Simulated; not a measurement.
HfO₂ (rutile, P4_2/mnm) under volume change, r²SCAN (plane waves, PAW), shape and atoms relaxed at each volume.

| V (Å³/atom) | E − E(relaxed) (meV/atom) | P (GPa) | gap on the k-mesh (eV) |
|---|---|---|---|
| 11.433 | 84.1 | 25.86 | 4.90 |
| 11.810 | 35.3 | 15.85 | 4.76 |
| 12.186 | 8.4 | 7.30 | 4.64 |
| 12.563 | 0.0 | 0.00 | 4.53 |
| 12.940 | 7.5 | -6.20 | 4.43 |
| 13.317 | 28.4 | -11.41 | 4.36 |
| 13.694 | 60.5 | -15.77 | 4.30 |

**Question.** What does a third-order Birch–Murnaghan fit give for V₀, B₀ and B′?

**Answer.** V₀ = 12.56 Å³/atom, B₀ = 222 GPa, B′ = 4.4.

**Question.** How does the gap respond to pressure near equilibrium?

**Answer.** dE_g/d ln V ≈ -3.3 eV, so dE_g/dP = −(dE_g/d ln V)/B₀ ≈ 15 meV/GPa (for the gap sampled on this mesh).

The first step of the workflow began from a Materials Project structure, measured or hypothetical; the Crystallography Open Database copy checked does not list it. It is not the phase usual at ambient conditions (monoclinic, space group No. 14). The r²SCAN relaxation kept the symmetry of its start; its stability against distortions is not shown here. No spin polarisation was allowed. Scalar-relativistic: spin–orbit coupling is off unless named, which matters more the heavier the elements.

Potentials: the later of the program's two PAW sets.
